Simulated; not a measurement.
Crystals of one structure type (zinc blende) and one family of elements, relaxed and computed with DFT-HSE06 with PAW potentials.

| crystal | V (Å³/atom) | B₀ by P(V) fit (GPa) |
|---|---|---|
| AlN | 10.40 | 212 |
| GaN | 11.38 | 198 |
| BP | 11.57 | 174 |
| BAs | 13.58 | 146 |
| GaAs | 22.94 | 72.4 |
| InP | 25.69 | 69.4 |
| GaSb | 28.92 | ? |

Fit a straight line to ln B₀ against ln V and predict the withheld value.

Least squares on the 6 shown rows: ln B₀ = -1.28 × ln V + (8.343), with a scatter of 4 %. For GaSb this gives 56.6. The run itself gave 53.8, slightly further from the line than the scatter.

All cells were relaxed under the symmetry of their starts (and spin orders); stability against distortions was not tested throughout. Scalar-relativistic: spin–orbit coupling is off unless named, which matters more the heavier the elements.

Potentials: the later of the program's two PAW sets.
